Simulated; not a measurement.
Here is the system:

ScPd3N:
```xyz
5
Lattice="4.1439 0.0000 0.0000 0.0000 4.1439 0.0000 0.0000 0.0000 4.1439" Properties=species:S:1:pos:R:3 pbc="T T T"
Sc     0.0000     0.0000     0.0000
Pd     0.0000     2.0720     2.0720
Pd     2.0720     0.0000     2.0720
Pd     2.0720     2.0720     0.0000
N      2.0720     2.0720     2.0720
```

This is the PBEsol-relaxed structure.

Question: All from the unnamed program at the PBEsol level (PAW), unless another level is named. Estimate the electronic character.

Answer: metallic (no gap).

Question: Next, the density of states at the Fermi level?

Answer: 0.33 states/eV per atom (mean over ±0.08 eV).

Question: Next, the formation energy from the elements (no fitted shifts)?

Answer: -273 meV/atom.

Question: Next, the gap with spin–orbit coupling?

Answer: none (metallic).

Space group Pm-3m (anti-perovskite). The start of the workflow was typed in or built on a structure type; neither database checked (COD, Materials Project) lists it. Its standing as an ambient phase is unchecked. The cell was relaxed with PBEsol under the symmetry of its start; phonons show weakly imaginary modes. No spin polarisation was allowed. The references are the lowest solids computed at this level, not always the standard phases (solids in place of the gases). Spin–orbit coupling is left out wherever it is not named.

Potentials: the earlier of the program's two PAW sets. The files were generated under PBE; for other functionals the program regenerates the frozen cores, and for LDA and PBEsol the local potential too.
